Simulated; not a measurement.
SnSe2: gradients before and after relaxing the atoms

Start: an entry of the Crystallography Open Database (COD), taken as it stands.

```
Sn Se
1.0
     3.81100    0.00000    0.00000
    -1.90550    3.30042    0.00000
     0.00000    0.00000    6.13600
Sn Se
1 2
Direct
  0.00000 0.00000 0.00000
  0.33333 0.66667 0.24900
  0.66667 0.33333 0.75100
```

Atom numbers follow the list; atoms alike are taken as one site, whose name carries the number of the first.

Method: Kohn–Sham DFT, PBE, plane waves and PAW, scalar-relativistic, 420 eV cutoff, Γ-centred 13×13×7 k-points, Fermi–Dirac smearing 0.02 eV.

The largest force at the start is 0.79 eV/Å. Relaxing the ions at fixed cell moves them by 0.078 Å at most (atom 3, Se) and 0.064 Å rms. End positions:

```
CELL_PARAMETERS angstrom
3.81100 0.00000 0.00000
-1.90550 3.30042 0.00000
0.00000 0.00000 6.13600
ATOMIC_POSITIONS crystal
Sn 0.00000 0.00000 0.00000
Se 0.33333 0.66667 0.26170
Se 0.66667 0.33333 0.73830
```

```tsv
site	atom	moved (Å)	first shell before	first shell after	V_zz before (10²¹ V/m²)	η before
Sn	1	0.000	6 Se at 2.68 Å	6 Se at 2.72 Å	0.29	0.00
Se	2	0.078	3 Sn at 2.68 Å	3 Sn at 2.72 Å	-10.00	0.00
```

Task: How do the gradients change?

Result: 

```csv
site,atom,V_zz after,η after,change of V_zz
Sn,1,-0.18,0.00,-0.47
Se,2,-4.64,0.00,+5.36
```

The largest change of V_zz is on Se, from -10.00 to -4.64. In per cent, |V_zz| changes by -54 on Se (all sites that start above 0.5). V_zz changes sign on Sn (same axis).

Without spin–orbit coupling (the program notes it for Sn) the gradients can shift by some per cent, and by up to a factor of two, as the program warns.

Time and hardware: of two timed runs behind this (inputs of 3 atoms), the shorter needed 18 s of wall time and the longer 67 s, on one thread of Arm Neoverse V2. Launch command: `dft run input.yaml --threads 1 --pin off --max-ram 3072MiB --backend cpu --events-out ev --progress --plain --runs-dir out`. The hosts were shared with other jobs. The program was a development build.
